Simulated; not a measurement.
An input:

Input:
```yaml
crystal:
  lattice:
    - [1.227858383, 0.7089043679, 7.3053554991]
    - [-1.227858383, 0.7089043679, 7.3053554991]
    - [0.0, -1.4178087359, 7.3053554991]
  atoms:
    - { symbol: C, position: [0.9192553487, 0.9192553487, 0.9192553487] }
    - { symbol: C, position: [0.0807446513, 0.0807446513, 0.0807446513] }
    - { symbol: C, position: [0.2525883038, 0.2525883038, 0.2525883038] }
    - { symbol: C, position: [0.7474116962, 0.7474116962, 0.7474116962] }
kpoints:
  mp_grid: { grid: [19, 19, 19] }
  band_path:
    path:
      - [[0.0, 0.0, 0.0], [0.5, 0.5, 0.5], [0.8270556221, 0.1729443779, 0.5]]  # Γ-T-H_2
      - [[0.5, -0.1729443779, 0.1729443779], [0.5, 0.0, 0.0], [0.0, 0.0, 0.0], [0.336472189, -0.336472189, 0.0]]  # H_0-L-Γ-S_0
      - [[0.663527811, 0.0, 0.336472189], [0.5, 0.0, 0.5], [0.0, 0.0, 0.0]]  # S_2-F-Γ
    npoints: 16
hamiltonian:
  xc: r2scan
  pseudopotentials: { kind: paw }
scf:
  n_extra_bands: 8
  convergence: { dr2_threshold: 0.0000000001 }
  occupations: { method: gaussian, width: 0.05 }
checkpoint: { write: metal.run }
output:
  forces: true
  stress: true
  eigenvalues: true
  cutoff_correction: 700 eV
  dos:
    e_range: [-15.0, 12.0]
    de: 0.05
    nscf_kmesh: { grid: [29, 29, 29] }
    projected: { site_lists: { cell: [C] } }
```

Task: How many symmetry operations and irreducible k-points will the run report?

Result: 12 operations, 670 of 6859 k-points.

Task: With a cutoff of 500 eV, how many plane waves at Γ?

Result: 987.

It took roughly 110 core-seconds on shared server cores.

Space group R-3m. The workflow started from a Materials Project entry (that database holds measured and hypothetical structures alike); the Crystallography Open Database files this formula in space group No. 166, but the cells were not matched. It is not the phase usual at ambient conditions (space group No. 194, 227). Symmetry was held in the r²SCAN relaxation; whether a distortion lowers the energy is not shown. A crystal of weakly bound layers computed without a dispersion correction: the cell and the soft elastic constants depend strongly on that.

Potentials: the later of the program's two PAW sets.

The program is a plane-wave DFT code.
